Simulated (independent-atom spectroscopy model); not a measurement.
Calculated thin-foil intensities (RBEB ionisation, xraylib yields and rates) for an ideal detector. Only a fixed set of main lines is modelled (Kα, Kβ; from Sc Lℓ, Lη, Lα, Lβ1-4,6,15, Lγ1-3; from Gd Mα and Mβ, which are rough), and Siegbahn partners within 80 eV are merged at their weighted mean. Lines under 0.5 % are left out. Conditions: 80 keV beam, spectrum up to 10 keV.

Problem. Every element of the compound shows at least one peak. Which elements are present, and in what ratio?

| energy (keV) | relative intensity |
| --- | --- |
| 0.811 | 4.1 |
| 0.831 | 0.95 |
| 0.930 | 65.2 |
| 0.949 | 16.7 |
| 1.022 | 3.3 |
| 2.347 | 100.0 |
| 2.444 | 51.5 |
| 4.993 | 2.1 |
| 5.589 | 0.60 |
| 5.633 | 53.0 |
| 6.196 | 3.4 |
| 6.206 | 23.2 |
| 6.317 | 5.0 |
| 6.587 | 8.8 |
| 7.183 | 4.0 |
| 7.482 | 2.0 |
| 8.041 | 50.8 |
| 8.905 | 6.8 |
| 9.184 | 2.5 |

In this model the signal per atom, relative to the largest, is 0.652 for the peak at 0.930, 1.00 for the peak at 2.347, 0.530 for the peak at 5.633.

Solution. SmCuPb. Assignments: 0.811 Cu Lℓ, 0.831 Cu Lη, 0.930 Cu Lα1,2, 0.949 Cu Lβ1, 1.022 Cu Lβ3,4, 2.347 Pb Mα1,2, 2.444 Pb Mβ, 4.993 Sm Lℓ, 5.589 Sm Lη, 5.633 Sm Lα1,2, 6.196 Sm Lβ4, 6.206 Sm Lβ1, 6.317 Sm Lβ3, 6.587 Sm Lβ2,15, 7.183 Sm Lγ1, 7.482 Sm Lγ2,3, 8.041 Cu Kα1,2, 8.905 Cu Kβ1,3, 9.184 Pb Lℓ. Intensity over signal per atom gives Cu 65.2/0.652 ≈ 100, Pb 100.0/1.00 ≈ 100, Sm 53.0/0.530 ≈ 100, in the ratio 1 : 1 : 1.
